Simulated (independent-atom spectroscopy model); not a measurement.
Model calculation of the specular X-ray reflectivity by Parratt recursion with Névot-Croce roughness and Henke factors; no beam divergence or background; θ is the grazing angle of incidence, not 2θ. Photon energy 8047.8 eV (λ = 1.5406 Å).

Problem. A film of ZrO₂ lies on SiO₂ (density 2.2 g/cm³, roughness 0.96 nm). What thickness, density and surface roughness give this curve?

```
θ (°)  log₁₀ R
 0.08    -0.01
 0.11    -0.01
 0.14    -0.02
 0.17    -0.02
  0.2    -0.03
 0.23    -0.04
 0.26    -0.06
 0.29    -0.10
 0.32    -0.37
 0.35    -1.02
 0.38    -0.90
 0.41    -1.62
 0.44    -1.63
 0.47    -1.44
  0.5    -1.78
 0.53    -2.41
 0.56    -2.04
 0.59    -1.95
 0.62    -2.26
 0.65    -2.78
 0.68    -2.50
 0.71    -2.36
 0.74    -2.55
 0.77    -3.00
  0.8    -2.96
 0.83    -2.74
 0.86    -2.79
 0.89    -3.11
 0.92    -3.33
 0.95    -3.12
 0.98    -3.05
 1.01    -3.22
 1.04    -3.51
 1.07    -3.49
  1.1    -3.35
 1.13    -3.38
 1.16    -3.59
 1.19    -3.75
 1.22    -3.66
 1.25    -3.60
 1.28    -3.69
 1.31    -3.87
 1.34    -3.92
 1.37    -3.85
  1.4    -3.85
 1.43    -3.97
 1.46    -4.09
 1.49    -4.09
 1.52    -4.06
 1.55    -4.09
 1.58    -4.20
 1.61    -4.27
 1.64    -4.26
 1.67    -4.26
  1.7    -4.32
 1.73    -4.40
 1.76    -4.44
 1.79    -4.44
 1.82    -4.46
 1.85    -4.52
```

Solution. The curve was made with thickness 30.8 nm, density 4.98 g/cm³ and roughness 0.27 nm. In a fit the fringe spacing fixes the thickness, the fringe contrast, and the critical angle where the film's is the higher one, the density, and the decay at high angle the roughness. Three successive clear minima on this grid, from 1.19° to 1.49°, give λ/(2Δsin θ) ≈ 29 nm without a refraction correction.
